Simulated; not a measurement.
SnO₂:
```cif
data_O4Sn2
_chemical_formula_sum 'Sn2 O4'
_space_group_name_H-M_alt 'P42/mnm'
_space_group_IT_number 136
_space_group_name_Hall '-P 4n 2n'
_cell_length_a 4.72263
_cell_length_b 4.72263
_cell_length_c 3.19022
_cell_angle_alpha 90.000
_cell_angle_beta 90.000
_cell_angle_gamma 90.000
loop_
_atom_site_label
_atom_site_type_symbol
_atom_site_symmetry_multiplicity
_atom_site_Wyckoff_symbol
_atom_site_fract_x
_atom_site_fract_y
_atom_site_fract_z
_atom_site_occupancy
Sn1 Sn 2 a 0.00000 0.00000 0.00000 1
O1 O 4 f 0.30607 0.30607 0.00000 1
```

Relaxed at zero pressure with LDA in a plane-wave PAW code.

Question: The volume is lowered by 3 % and shape and atoms relax at that volume. What pressure results, and how do the axes share the change?

Answer: 6.7 GPa; a -1.2 %, b -1.2 %, c -0.6 %; the energy rises by 7 meV/atom.

Question: The gap sampled on the k-mesh is 1.16 eV before. And after?

Answer: 1.50 eV.

Question: Give the new structure.

Answer: 
Space group P4₂/mnm (No. 136); a = 4.664 Å, b = 4.664 Å, c = 3.172 Å, α = 90.00°, β = 90.00°, γ = 90.00°

```json
[
 {"atom": "Sn", "site": "2a", "symmetry": "m.mm", "x": "0.0000", "y": "0.0000", "z": "0.0000"},
 {"atom": "O", "site": "4f", "symmetry": "m.2m", "x": "0.3057", "y": "0.3057", "z": "0.0000"}
]
```

The phase is kept; no other phase was compared at this pressure.

Space group P4_2/mnm (rutile). Symmetry was held in the LDA relaxation; phonons on a q-mesh show no instability. Scalar-relativistic: spin–orbit coupling is off unless named, which matters more the heavier the elements.

Potentials: the later of the program's two PAW sets.
